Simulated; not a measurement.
CaO:
```xyz
4
Lattice="3.8637 0.0000 0.0000 -1.9319 3.3461 0.0000 0.0000 0.0000 31.0000" Properties=species:S:1:pos:R:3 pbc="T T F"
Ca     0.0000     2.2307    14.3127
O      1.9319     1.1154    14.3632
O      0.0000     2.2307    16.6368
Ca     1.9319     1.1154    16.6873
```
The layer is periodic in x and y and isolated along z.

Relaxed with r²SCAN+D4.

**Question.** All from r²SCAN+D4 (plane waves, PAW), unless another level is named. Give the hole effective mass, in the valley at K.

**Answer.** 6.8 mₑ.

**Question.** Give the HSE06 gap on the r²SCAN+D4 cell.

**Answer.** 3.98 eV.

**Question.** Predict the electron affinity (Kohn–Sham).

**Answer.** 1.03 eV.

**Question.** Predict the electron effective mass, in the valley at Γ.

**Answer.** 0.77 mₑ.

**Question.** What about the HSE06 ionisation potential?

**Answer.** 5.04 eV.

Space group P-3m1. The layer was typed in or built on a layer type; whether it exists free-standing was not checked. Symmetry was held in the r²SCAN+D4 relaxation; its stability against distortions is not shown here.

Potentials: the later of the program's two PAW sets.
